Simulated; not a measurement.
Problem. Each is relaxed and computed with PBE (plane waves, PAW). Which is the only one with a gap?
A. Si2Ni, fluorite or antifluorite type
B. NiO, nearly rock salt
C. SiNi, Pnma (Si on 4c, Ni on 4c)
D. NiSb, CsCl type

Solution. B, NiO, nearly rock salt. NiO: gap 0.94 eV (indirect); SiNi: metal; NiSb: metal; Si2Ni: metal. Spin orders computed, not proven ground states: NiO, nearly rock salt antiferromagnetic. Constructed cells (a structure type filled with these elements, in neither database checked): NiSb, CsCl type. Began spin-polarised and lost the moments: NiSb, CsCl type. All cells were relaxed under the symmetry of their starts (and spin orders); stability against distortions was not tested throughout. Cells of antiferromagnets are given as chemical subcells. Rows with no word on spin ran without spin polarisation. No Hubbard U is applied. Spin–orbit coupling is left out wherever it is not named.

Potentials: the earlier of the program's two PAW sets.
